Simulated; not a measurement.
Input file for the program:

Input:
```yaml
crystal:
  lattice:
    - [-1.9921606211, 1.9921606211, 4.8537075815]
    - [1.9921606211, -1.9921606211, 4.8537075815]
    - [1.9921606211, 1.9921606211, -4.8537075815]
  atoms:
    - { symbol: Lu, position: [0.0, 0.0, 0.0] }
    - { symbol: Ni, position: [0.25, 0.75, 0.5] }
    - { symbol: Ni, position: [0.75, 0.25, 0.5] }
    - { symbol: Ge, position: [0.6269945001, 0.6269945001, 0.0] }
    - { symbol: Ge, position: [0.3730054999, 0.3730054999, 0.0] }
kpoints:
  mp_grid: { grid: [14, 14, 14] }
hamiltonian:
  xc: r2scan
  pseudopotentials: { kind: paw }
scf:
  occupations: { method: gaussian, width: 0.05 }
relax:
  f_tol: 0.01
  max_steps: 60
  cell: { stress_tol: 0.015 }
output: { eigenvalues: true }
```

Output (shortened):

```
Pseudopotential: Lu, paw, valence charge 25
Pseudopotential: Ni, paw, valence charge 18
Pseudopotential: Ge, paw, valence charge 14
Functional definition: r2SCAN
Crystal: 5 atoms, lattice volume = 77.052 Å³
Basis set: ecut = 500 eV, 1945 PW (Γ), exchange–correlation on 180×180×180 points (64 copies of the dense FFT grid, shifted against one another)
Bands: 54, of which v1, the nominal top of the filled ones, is band 45 counted from 1 (44 counted from 0)
Symmetry: 16 space group operations
Space group: I4/mmm (ITA 139), of the structure as read, at distance tolerance 4.3e-5 Å
k-points: 244 of 2744
SCF iter   1: F=—  HF=-35043.308627 eV  |F-HF|=—  |Δ(HF+E_count)|=         —  Δρ=3.09e-2  dr2=6.40e-1  dr2_τ=1.17e-1  ethr=1.77e-3  ⟨swp⟩=5.0  Hψ=56705  notcnv=0  defer=2
preconditioner: auto → Kerker (q_TF=auto, 2.795 Å⁻¹)
SCF iter   2: F=—  HF=-35043.432700 eV  |F-HF|=—  |Δ(HF+E_count)|=   1.24e-1  Δρ=2.88e-2  dr2=3.61e-1  dr2_τ=7.45e-3  ethr=7.19e-4  ⟨swp⟩=3.8  Hψ=33388  notcnv=0  defer=618
SCF iter   3: F=—  HF=-35043.371952 eV  |F-HF|=—  |Δ(HF+E_count)|=   6.07e-2  Δρ=1.00e-2  dr2=8.94e-2  dr2_τ=3.24e-4  ethr=4.06e-4  ⟨swp⟩=3.1  Hψ=23651  notcnv=0  defer=618
SCF iter   4: F=—  HF=-35043.365349 eV  |F-HF|=—  |Δ(HF+E_count)|=   6.60e-3  Δρ=2.72e-3  dr2=1.05e-2  dr2_τ=2.91e-4  ethr=1.00e-4  ⟨swp⟩=2.8  Hψ=23125  notcnv=0  defer=606
SCF iter   5: F=—  HF=-35043.363116 eV  |F-HF|=—  |Δ(HF+E_count)|=   2.23e-3  Δρ=2.42e-3  dr2=3.47e-3  dr2_τ=6.80e-5  ethr=1.18e-5  ⟨swp⟩=2.0  Hψ=22259  notcnv=0  defer=606
SCF iter   6: F=—  HF=-35043.363783 eV  |F-HF|=—  |Δ(HF+E_count)|=   6.67e-4  Δρ=6.62e-4  dr2=6.92e-4  dr2_τ=2.69e-5  ethr=3.90e-6  ⟨swp⟩=2.0  Hψ=23504  notcnv=0  defer=606
SCF iter   7: F=—  HF=-35043.363731 eV  |F-HF|=—  |Δ(HF+E_count)|=   5.26e-5  Δρ=1.31e-3  dr2=1.04e-3  dr2_τ=6.82e-6  ethr=7.78e-7  ⟨swp⟩=2.3  Hψ=24329  notcnv=0  defer=606
SCF iter   8: F=—  HF=-35043.363701 eV  |F-HF|=—  |Δ(HF+E_count)|=   2.92e-5  Δρ=3.54e-4  dr2=7.24e-5  dr2_τ=1.43e-6  ethr=7.78e-7  ⟨swp⟩=2.0  Hψ=19190  notcnv=0  defer=606
SCF iter  10: F=-35043.363744 eV  HF=-35043.363744 eV  |F-HF|=7.91e-8  |Δ(HF+E_count)|=   9.67e-7  Δρ=9.88e-6  dr2=5.80e-8  dr2_τ=1.09e-8  ethr=1.12e-10  ⟨swp⟩=11.8  Hψ=95916  notcnv=0
SCF 1 converged in 10 iterations: F = -35043.363744 eV  dr2 = 5.80e-8
relax step   1: F+E_penalty+E_count = -35043.36374361 eV  Δ(F+E_penalty+E_count) = +0.000e0 eV  max|allowed force component| = 4.974e-3 eV/Å  Δτ_max = 0.0000 Å  P = -0.020 GPa  Ω = 77.052 Å³  (10 SCF iters, dr2 threshold 1.00e-7 eV, accepted)
Crystal: 5 atoms, lattice volume = 77.051 Å³
iter 1 solved again at ethr=5.91e-8 eV; its pass at ethr=3.10e-3 eV (dr2=5.26e-5 eV) is discarded
SCF iter   1: F=—  HF=-35043.363701 eV  |F-HF|=—  |Δ(HF+E_count)|=         —  Δρ=2.21e-4  dr2=4.81e-5  dr2_τ=4.74e-5  ethr=5.91e-8  ⟨swp⟩=3.0  Hψ=65289  notcnv=0
preconditioner: auto → Kerker (q_TF=auto, 2.795 Å⁻¹)
SCF iter   2: F=—  HF=-35043.363805 eV  |F-HF|=—  |Δ(HF+E_count)|=   1.04e-4  Δρ=2.47e-4  dr2=2.53e-5  dr2_τ=2.71e-7  ethr=5.41e-8  ⟨swp⟩=2.0  Hψ=21400  notcnv=0
SCF iter   3: F=—  HF=-35043.363802 eV  |F-HF|=—  |Δ(HF+E_count)|=   2.82e-6  Δρ=8.42e-5  dr2=9.82e-6  dr2_τ=4.73e-8  ethr=2.85e-8  ⟨swp⟩=2.0  Hψ=21359  notcnv=0
SCF iter   4: F=—  HF=-35043.363801 eV  |F-HF|=—  |Δ(HF+E_count)|=   8.02e-7  Δρ=3.09e-5  dr2=1.45e-6  dr2_τ=1.41e-8  ethr=1.10e-8  ⟨swp⟩=2.0  Hψ=14534  notcnv=0
SCF iter   5: F=—  HF=-35043.363801 eV  |F-HF|=—  |Δ(HF+E_count)|=   1.03e-7  Δρ=2.45e-5  dr2=4.20e-7  dr2_τ=9.22e-9  ethr=1.63e-9  ⟨swp⟩=2.0  Hψ=23655  notcnv=0
SCF iter   6: F=—  HF=-35043.363801 eV  |F-HF|=—  |Δ(HF+E_count)|=   2.99e-8  Δρ=9.97e-6  dr2=8.01e-8  dr2_τ=5.67e-9  ethr=4.72e-10  ⟨swp⟩=3.3  Hψ=25120  notcnv=0
SCF iter   7: F=-35043.363801 eV  HF=-35043.363801 eV  |F-HF|=5.37e-9  |Δ(HF+E_count)|=   6.81e-8  Δρ=6.22e-6  dr2=2.47e-8  dr2_τ=7.35e-10  ethr=5.61e-11  ⟨swp⟩=8.0  Hψ=77505  notcnv=0
SCF 2 converged in 7 iterations: F = -35043.363801 eV  dr2 = 2.47e-8
relax step   2: F+E_penalty+E_count = -35043.36380133 eV  Δ(F+E_penalty+E_count) = -5.772e-5 eV  max|allowed force component| = 5.501e-3 eV/Å  Δτ_max = 0.0006 Å  P = -0.011 GPa  Ω = 77.051 Å³  energy of the carried Pulay correction = +1.946e-6 eV  (7 SCF …
Crystal: 5 atoms, lattice volume = 77.053 Å³
iter 1 solved again at ethr=1.42e-8 eV; its pass at ethr=3.10e-3 eV (dr2=1.27e-5 eV) is discarded
SCF iter   1: F=—  HF=-35043.363747 eV  |F-HF|=—  |Δ(HF+E_count)|=         —  Δρ=1.08e-4  dr2=1.18e-5  dr2_τ=1.02e-5  ethr=1.42e-8  ⟨swp⟩=3.0  Hψ=62762  notcnv=0
preconditioner: auto → Kerker (q_TF=auto, 2.795 Å⁻¹)
SCF iter   2: F=—  HF=-35043.363759 eV  |F-HF|=—  |Δ(HF+E_count)|=   1.13e-5  Δρ=1.18e-4  dr2=5.73e-6  dr2_τ=6.42e-8  ethr=1.32e-8  ⟨swp⟩=2.0  Hψ=21430  notcnv=0
SCF iter   3: F=—  HF=-35043.363808 eV  |F-HF|=—  |Δ(HF+E_count)|=   4.93e-5  Δρ=4.46e-5  dr2=2.66e-6  dr2_τ=1.24e-8  ethr=6.44e-9  ⟨swp⟩=2.0  Hψ=16078  notcnv=0
SCF iter   4: F=—  HF=-35043.363808 eV  |F-HF|=—  |Δ(HF+E_count)|=   2.15e-7  Δρ=1.52e-5  dr2=4.10e-7  dr2_τ=3.25e-9  ethr=2.99e-9  ⟨swp⟩=2.0  Hψ=14662  notcnv=0
SCF iter   5: F=—  HF=-35043.363808 eV  |F-HF|=—  |Δ(HF+E_count)|=   4.09e-8  Δρ=1.13e-5  dr2=1.00e-7  dr2_τ=1.55e-9  ethr=4.61e-10  ⟨swp⟩=2.0  Hψ=23518  notcnv=0
SCF iter   6: F=—  HF=-35043.363808 eV  |F-HF|=—  |Δ(HF+E_count)|=   1.82e-8  Δρ=6.07e-6  dr2=2.60e-8  dr2_τ=1.32e-9  ethr=1.13e-10  ⟨swp⟩=2.1  Hψ=22587  notcnv=0
SCF iter   7: F=—  HF=-35043.363808 eV  |F-HF|=—  |Δ(HF+E_count)|=   2.36e-9  Δρ=2.29e-6  dr2=4.78e-9  dr2_τ=1.04e-10  ethr=2.93e-11  ⟨swp⟩=2.1  Hψ=21106  notcnv=0
SCF iter   8: F=—  HF=-35043.363808 eV  |F-HF|=—  |Δ(HF+E_count)|=   2.34e-9  Δρ=2.94e-6  dr2=4.48e-9  dr2_τ=2.83e-11  ethr=4.19e-12  ⟨swp⟩=6.2  Hψ=64688  notcnv=0
SCF iter   9: F=-35043.363808 eV  HF=-35043.363808 eV  |F-HF|=4.80e-10  |Δ(HF+E_count)|=  4.37e-10  Δρ=1.23e-6  dr2=8.52e-10  dr2_τ=3.50e-12  ethr=4.19e-12  ⟨swp⟩=4.0  Hψ=61331  notcnv=0
SCF 3 converged in 9 iterations: F = -35043.363808 eV  dr2 = 8.52e-10
relax step   3: F+E_penalty+E_count = -35043.36380759 eV  Δ(F+E_penalty+E_count) = -6.262e-6 eV  max|allowed force component| = 1.251e-3 eV/Å  Δτ_max = 0.0005 Å  P = -0.006 GPa  Ω = 77.053 Å³  energy of the carried Pulay correction = +1.381e-6 eV  (9 SCF …
Crystal: 5 atoms, lattice volume = 77.053 Å³
iter 1 solved again at ethr=1.47e-8 eV; its pass at ethr=3.10e-3 eV (dr2=1.31e-5 eV) is discarded
SCF iter   1: F=—  HF=-35043.363753 eV  |F-HF|=—  |Δ(HF+E_count)|=         —  Δρ=3.24e-6  dr2=1.28e-9  dr2_τ=5.79e-9  ethr=1.47e-8  ⟨swp⟩=5.5  Hψ=119129  notcnv=0
preconditioner: auto → Kerker (q_TF=auto, 2.795 Å⁻¹)
SCF iter   2: F=—  HF=-35043.363804 eV  |F-HF|=—  |Δ(HF+E_count)|=   5.07e-5  Δρ=2.52e-6  dr2=1.93e-9  dr2_τ=2.62e-10  ethr=1.44e-12  ⟨swp⟩=4.0  Hψ=43534  notcnv=0
SCF iter   3: F=—  HF=-35043.363804 eV  |F-HF|=—  |Δ(HF+E_count)|=  7.28e-10  Δρ=1.94e-6  dr2=1.85e-9  dr2_τ=8.55e-11  ethr=1.44e-12  ⟨swp⟩=2.0  Hψ=23929  notcnv=0
SCF iter   4: F=—  HF=-35043.363804 eV  |F-HF|=—  |Δ(HF+E_count)|=  1.31e-10  Δρ=6.46e-7  dr2=2.52e-10  dr2_τ=1.67e-11  ethr=1.44e-12  ⟨swp⟩=2.0  Hψ=20743  notcnv=0
SCF iter   5: F=—  HF=-35043.363804 eV  |F-HF|=—  |Δ(HF+E_count)|=  8.73e-11  Δρ=2.04e-7  dr2=4.71e-11  dr2_τ=6.92e-13  ethr=1.00e-12  ⟨swp⟩=1.8  Hψ=15753  notcnv=0
SCF iter   6: F=—  HF=-35043.363804 eV  |F-HF|=—  |Δ(HF+E_count)|=  2.18e-11  Δρ=2.75e-7  dr2=3.72e-11  dr2_τ=1.55e-12  ethr=1.00e-12  ⟨swp⟩=1.8  Hψ=15406  notcnv=0
SCF iter   7: F=—  HF=-35043.363804 eV  |F-HF|=—  |Δ(HF+E_count)|=  7.28e-12  Δρ=1.92e-7  dr2=1.73e-11  dr2_τ=3.50e-13  ethr=1.00e-12  ⟨swp⟩=1.3  Hψ=13827  notcnv=0
SCF iter   8: F=-35043.363804 eV  HF=-35043.363804 eV  |F-HF|=7.28e-12  |Δ(HF+E_count)|=    0.00e0  Δρ=6.25e-8  dr2=1.59e-12  dr2_τ=7.44e-14  ethr=1.00e-12  ⟨swp⟩=6.9  Hψ=85454  notcnv=0
SCF 4 converged in 8 iterations: F = -35043.363804 eV  dr2 = 1.59e-12
relax step   4: F+E_penalty+E_count = -35043.36380382 eV  Δ(F+E_penalty+E_count) = +3.766e-6 eV  max|allowed force component| = 1.251e-3 eV/Å  Δτ_max = 0.0000 Å  P = -0.006 GPa  Ω = 77.053 Å³  stress off target by 7.10e-3 GPa  SCF on the basis re-selected at …
basis re-selected at this cell: Δ(F+E_penalty+E_count) = +3.766e-6 eV, ΔP = +0.000 GPa vs the last step
the relaxation is at rest under the 16 symmetry operations that the run kept from its start: a minimum is not shown …
SCF converged after 8 iterations
Free energy (F): -35043.363804 eV
Harris-Foulkes:  -35043.363804 eV  (|F-HF|=7.28e-12)
Internal energy: -35043.360537 eV  (E = F + TS)
E sigma→0 (E₀):  -35043.362170 eV
Entropy (-TS):   -0.003267 eV (-0.653 meV/atom)
Fermi energy:    15.904885 eV
--- Per-component energies (eV) ---
  E_band       = -765.158333
  E_kinetic    = 1215.060281
  E_local      = -18034.608984  (includes V_loc(G=0)·N_el)
  E_nonlocal   = 2697.846367
  E_hartree    = 7703.256833
  E_xc         = -513.822687
  E_vxc        = -667.583932  (∫ρ·V_xc dr)
  E_paw        = -14747.916481  (= ΣΔE_a)
  E_vpaw       = -1423.930735  (= ΣTr[D̂ρ^β])
  E_aug_tail   = 0.000478  (compensation charges beyond the density's cutoff)
  E_vtau       = 41.544635  (kinetic-family band-sum trace: ∫τ·v_τ [+ j·A + Jᵃ·Aᵃ] dr)
  E_ewald      = -13361.082199
  E_core_change = -2.094146  (= ΣΔE_core)
  E_smearing   = -0.003267  (= −TS)
  E_closure    =  0.000000  (closes the sum)
  Σ components = -35043.363804   (vs F -35043.363804, Δ=0.00e0)
  [band-id]    e_kinetic+e_local+e_nonlocal+2·e_hartree+e_vxc+e_vpaw+e_augmentation_tail+e_vtau = -765.158225   (vs E_band -765.158333, Δ=1.08e-4)
--- Forces (eV/Å), atoms counted from 1 ---
  atom   1  Lu     0.00000000     0.00000000     0.00000000
  atom   2  Ni     0.00000000     0.00000000     0.00000000
  atom   3  Ni     0.00000000     0.00000000     0.00000000
  atom   4  Ge     0.00000000     0.00000000     0.00125108
  atom   5  Ge     0.00000000     0.00000000    -0.00125108
  max |Σ_I F_I| component: 1.39e-17 eV/Å
--- Stress (GPa, compression-positive) ---
       -0.007102       0.000000       0.000000
        0.000000      -0.007102       0.000000
        0.000000       0.000000      -0.003630
  P = ⅓ Tr σ = -0.0059 GPa (-0.059 kbar)
--- Band table (eV; the first three rows and the last of 244) ---
  k-point 0: bands = ["-90.9201", "-90.9158", "-49.8727", "-49.8670", "-49.8630", "-49.8630", "-49.8346", "-49.8346", "-42.1337", "-12.1577", "-12.1577", "-12.1488", "-9.1419", "-9.0501", "-9.0501", "-8.9782", "-8.9699", "-8.9660", "-8.9660", "-8.9617", …
  k-point 1: bands = ["-90.9200", "-90.9159", "-49.8726", "-49.8672", "-49.8632", "-49.8615", "-49.8361", "-49.8344", "-42.1336", "-12.1615", "-12.1608", "-12.1480", "-9.1419", "-9.0517", "-9.0501", "-8.9777", "-8.9695", "-8.9661", "-8.9657", "-8.9607", …
  k-point 2: bands = ["-90.9197", "-90.9163", "-49.8721", "-49.8675", "-49.8636", "-49.8572", "-49.8405", "-49.8341", "-42.1332", "-12.1716", "-12.1693", "-12.1457", "-9.1417", "-9.0558", "-9.0503", "-8.9763", "-8.9689", "-8.9659", "-8.9648", "-8.9585", …
  k-point 243: bands = ["-90.9201", "-90.9158", "-49.8727", "-49.8670", "-49.8630", "-49.8630", "-49.8345", "-49.8345", "-42.1336", "-12.1575", "-12.1575", "-12.1539", "-9.1471", "-9.0596", "-9.0596", "-8.9841", "-8.9641", "-8.9565", "-8.9565", "-8.9518", …
--- Relaxed structure (3 steps of the walk, 3 accepted, 1 SCFs on fresh bases) ---
  F+E_penalty+E_count = -35043.36380382 eV   max|allowed force component| = 1.251e-3 eV/Å   (the final SCF, on the basis selected at the relaxed cell)
  cell:  # Å, volume = 77.0528 Å³
    - [-1.9934682979399476, 1.9934682979399476, 4.847409403594673]
    - [1.9934682979399476, -1.9934682979399476, 4.847409403594673]
    - [1.9934682979399476, 1.9934682979399476, -4.847409403594673]
  atoms:
    - { symbol: Lu, position: [0.0, 0.0, 0.0] }
    - { symbol: Ni, position: [0.24999999999999997, 0.75, 0.5] }
    - { symbol: Ni, position: [0.75, 0.24999999999999997, 0.5] }
    - { symbol: Ge, position: [0.6271140008671732, 0.6271140008671732, 0.0] }
    - { symbol: Ge, position: [0.3728859991328266, 0.3728859991328266, 0.0] }
```

Cost: roughly 9 core-minutes on shared cores.

The first step of the workflow began from a Materials Project structure, measured or hypothetical; the Crystallography Open Database copy checked does not list it. Whether it is the stable phase at ambient conditions was not checked. The cell was relaxed with r²SCAN under the symmetry of its start; whether a distortion lowers the energy is not shown. No spin polarisation was allowed. Spin–orbit coupling is left out wherever it is not named.

Potentials: the later of the program's two PAW sets.

The program is a plane-wave DFT code.
